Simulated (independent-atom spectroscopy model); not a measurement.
X-ray reflectivity of Nb₂O₅ / SiO₂

Calculated: specular X-ray reflectivity by Parratt recursion with Névot-Croce roughness and Henke factors; no beam divergence or background; θ is the grazing angle of incidence, not 2θ. Photon energy 8047.8 eV; layers from the top.

```tsv
layer	density (g/cm³)	thickness (nm)	roughness of its top (nm)
Nb₂O₅	4.12	3.56	0.66
SiO₂	2.2	substrate	0.61
```

(θ (°), log₁₀ R): (0.100, -0.01), (0.150, -0.02), (0.200, -0.05), (0.250, -0.72), (0.300, -1.09), (0.350, -1.34), (0.400, -1.55), (0.450, -1.73), (0.500, -1.90), (0.550, -2.07), (0.600, -2.23), (0.650, -2.39), (0.700, -2.56), (0.750, -2.73), (0.800, -2.90), (0.850, -3.08), (0.900, -3.27), (0.950, -3.47), (1.000, -3.69), (1.050, -3.92), (1.100, -4.16), (1.150, -4.41), (1.200, -4.66), (1.250, -4.88), (1.300, -5.01), (1.350, -5.05), (1.400, -5.05), (1.450, -5.03), (1.500, -5.02), (1.550, -5.02), (1.600, -5.05), (1.650, -5.09), (1.700, -5.14), (1.750, -5.21), (1.800, -5.30), (1.850, -5.40), (1.900, -5.51), (1.950, -5.63), (2.000, -5.77), (2.050, -5.92)

The reflectivity stays below one half from 0.25° on. Away from its ends the grid shows 1 minimum deeper than 0.02 in log₁₀ R, and log₁₀ R is -5.9 at 2.05°.
